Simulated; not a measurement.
FeBiO3:
```yaml
crystal:
  lattice:
    - [4.72705, 2.85186, 0.00000]
    - [-4.72705, 2.85186, 0.00000]
    - [-3.41032, 0.00000, 4.53995]
  atoms:
    - { symbol: Bi, position: [0.89816, 0.39816, 0.24387] }
    - { symbol: Fe, position: [0.20460, 0.20460, 0.00000], spin: 3.6 }
    - { symbol: O, position: [0.03955, 0.96406, 0.77399], spin: 0.1 }
    - { symbol: O, position: [0.96406, 0.03955, 0.22601], spin: 0.1 }
    - { symbol: O, position: [0.01723, 0.51723, 0.68218] }
    - { symbol: Bi, position: [0.39816, 0.89816, 0.75613] }
    - { symbol: Fe, position: [0.70460, 0.70460, 0.50000], spin: -3.6 }
    - { symbol: O, position: [0.46406, 0.53955, 0.19850], spin: -0.1 }
    - { symbol: O, position: [0.53955, 0.46406, 0.80150], spin: -0.1 }
    - { symbol: O, position: [0.51723, 0.01723, 0.31782] }
```

x, y and z are the axes in which the lattice vectors are written.

### Question
Give the high-frequency dielectric tensor and the Born effective charge tensors of the independent atoms from DFPT, the unnamed program at the PBEsol level (PAW).

### Answer

ε∞:
```
14.3  0.00  1.01
0.00  10.2  0.00
1.01  0.00  13.7
```
Z* of atom 1 (Bi), rows: field, columns: displacement, in e:
```
 4.90  -0.14   0.02
-0.05   4.02   0.06
 0.02   0.19   4.89
```
Z* of atom 2 (Fe), rows: field, columns: displacement, in e:
```
 4.47   0.00  -0.41
 0.00   3.41   0.00
-0.01   0.00   4.34
```
Z* of atom 3 (O), rows: field, columns: displacement, in e:
```
-3.44   0.13   0.33
 0.34  -2.40  -0.36
 0.47  -0.48  -2.99
```
Z* of atom 5 (O), rows: field, columns: displacement, in e:
```
-3.01   0.41  -0.46
 0.29  -2.63  -0.38
-0.46  -0.55  -2.74
```

Space group Ima2. The start of the workflow was typed in or built on a structure type; neither database checked (COD, Materials Project) lists it. It is not the phase usual at ambient conditions (space group No. 161). Symmetry was held in the PBEsol relaxation, as lowered by the spin order; whether a distortion lowers the energy is not shown. Magnetic state: antiferromagnetic, chosen from 5 collinear starts compared on coarse meshes (ties went to the first, and starts can fall back to one state), not a proven ground state. No Hubbard U is applied. Spin–orbit coupling is left out wherever it is not named.

Potentials: the later of the program's two PAW sets.
